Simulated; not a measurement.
N:
```cif
data_N4
_chemical_formula_sum 'N4'
_space_group_name_H-M_alt 'P63/mmc'
_space_group_IT_number 194
_space_group_name_Hall '-P 6c 2c'
_cell_length_a 4.43385
_cell_length_b 4.43385
_cell_length_c 7.49337
_cell_angle_alpha 90.000
_cell_angle_beta 90.000
_cell_angle_gamma 120.000
loop_
_atom_site_label
_atom_site_type_symbol
_atom_site_symmetry_multiplicity
_atom_site_Wyckoff_symbol
_atom_site_fract_x
_atom_site_fract_y
_atom_site_fract_z
_atom_site_occupancy
N1 N 4 f 0.33333 0.66667 0.17660 1
```

Relaxed at zero pressure with PBEsol (plane waves, PAW).

### Question
The volume is lowered by 6 % and shape and atoms relax at that volume. What pressure results, and how do the axes share the change?

### Answer
0.1 GPa; a -2.4 %, b -2.4 %, c -1.4 %; the energy rises by 0 meV/atom.

### Question
The gap sampled on the k-mesh is 7.48 eV before. And after?

### Answer
7.39 eV.

### Question
Give the new structure.

### Answer

Space group P6₃/mmc (No. 194); a = 4.329 Å, b = 4.329 Å, c = 7.390 Å, α = 90.00°, β = 90.00°, γ = 120.00°

```
atom  site  symmetry       x       y       z
----  ----  --------  ------  ------  ------
N       4f       3m.  0.3333  0.6667  0.1756
```

The phase is kept; no other phase was compared at this pressure.

Space group P6_3/mmc. The workflow started from a Materials Project entry (that database holds measured and hypothetical structures alike); the Crystallography Open Database copy checked does not list it. It is not the usual solid phase (space group No. 205). The PBEsol relaxation kept the symmetry of its start; its stability against distortions is not shown here. The substance is a gas or liquid at ambient conditions. A crystal of weakly bound molecules computed without a dispersion correction: the cell and the soft elastic constants depend strongly on that.

Potentials: the later of the program's two PAW sets.
